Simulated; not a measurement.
## From formation energies to a reaction energy: Al2In3N5

Level of theory: DFT PBE, scalar-relativistic, plane waves, PAW. All cells share a 420 eV cutoff and Γ-centred k meshes spaced at most about 0.3 Å⁻¹ (2π included). No spin polarisation.

Formation energies are uncorrected and refer to the elements' standard structures at the same level (N₂ as a molecule).

These are static total energies at zero pressure.

A trial structure of Al2In3N5 (reached from: Al and In ordered on rock salt sites; relaxed: space group R-3m (No. 166), a = 3.148 Å, c = 39.065 Å) has a formation energy of -0.127 eV/atom. At its composition the lowest mixture among the elements and 5 reference phases computed alike (others may be missing) consists of these:

```json
{"phase": "In (solid)", "source": "element", "ΔE_f (eV/atom)": "-0.002"}
{"phase": "N2 (gas)", "source": "element", "ΔE_f (eV/atom)": "0.000"}
{"phase": "AlN (P6_3mc)", "source": "COD", "ΔE_f (eV/atom)": "-1.368"}
```

The lowest database cell of In (-0.002) lies slightly below the reference, hence the non-zero entry.

Question: Write the balanced decomposition and find its energy per atom, per formula unit and per mole of formula units.

Answer: Balancing Al, In and N gives 2 Al2In3N5 → 6 In + 3 N2 + 4 AlN. The left side holds 20 atoms, and the products take 6/20 (In), 6/20 (N2) and 8/20 (AlN) of them. The mixture therefore lies at 6/20 × (-0.002) + 6/20 × (0.000) + 8/20 × (-1.368) = -0.548 eV/atom. The reaction energy is -0.548 − (-0.127) = -0.421 eV/atom. Times 10 atoms that is -4.210 eV per Al2In3N5, and times 96.485 it is -406 kJ per mole of Al2In3N5. Decomposition is downhill, so the trial structure is unstable against this mixture. Entropy of the gas would favour the products further at finite temperature.
